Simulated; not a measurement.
# Property card for ReC

ReC:
Space group Fm-3m (No. 225); a = b = c = 4.3110 Å, α = β = γ = 90.00°

| atom | site | symmetry | x | y | z |
|---|---|---|---|---|---|
| Re | 4a | m-3m | 0.0000 | 0.0000 | 0.0000 |
| C | 4b | m-3m | 0.5000 | 0.5000 | 0.5000 |
(The calculation used a cell of 2 atoms; values per cell refer to that cell.)

Space group Fm-3m (No. 225), rock salt; conventional cell a = b = c = 4.3110 Å, α = β = γ = 90.00°.

Method: plane-wave PAW PBEsol. The cell and atoms are relaxed at this level. Other levels are named where they apply.

**Cell and energy**

| Property | Result |
|---|---|
| Volume per atom | 10.02 Å³ |
| Density | 16.43 g/cm³ |
| Formation energy from the elements (no fitted shifts) | 0.85 eV/atom |

**Electronic structure**

| Property | Result |
|---|---|
| Electronic character | metallic (no gap) |
| Density of states at the Fermi level | 1.0 states/eV per atom (mean over ±0.08 eV) |
| Gap with spin–orbit coupling | none (metallic) |

**Mechanics**

| Property | Value |
|---|---|
| Bulk modulus (Birch–Murnaghan fit) | 397 GPa |
| Pressure derivative B′ | 4.4 |
| Elastic constants (relaxed ions, GPa) | C11 = 685, C12 = 254, C44 = -75.0 |
| Mechanical stability | unstable (C has a negative eigenvalue) |

**Phonons**

| Property | Value |
|---|---|
| Highest zone-centre frequency | 217 cm⁻¹ |
| Zone-centre stability | no imaginary mode at Γ |

The start of the workflow was typed in or built on a structure type; neither database checked (COD, Materials Project) lists it. Whether it is the stable phase at ambient conditions was not checked. The cell was relaxed with PBEsol under the symmetry of its start. No spin polarisation was allowed. Its formation energy is positive at this level, so the cell may be metastable or incomplete. As this level gives no gap, shear constants depend on the k-mesh and smearing (Fermi–Dirac, 0.1 eV here). As this level gives no gap, phonon frequencies hold no LO–TO term and depend on the k-mesh and smearing (Fermi–Dirac, 0.1 eV here). On the denser mesh and wider smearing of the elastic run this cell carries a stress of 0.4 GPa. The references are the lowest solids computed at this level, not always the standard phases. Spin–orbit coupling is left out wherever it is not named.

Potentials: the earlier of the program's two PAW sets. The files were generated under PBE; for other functionals the program regenerates the frozen cores, and for LDA and PBEsol the local potential too.
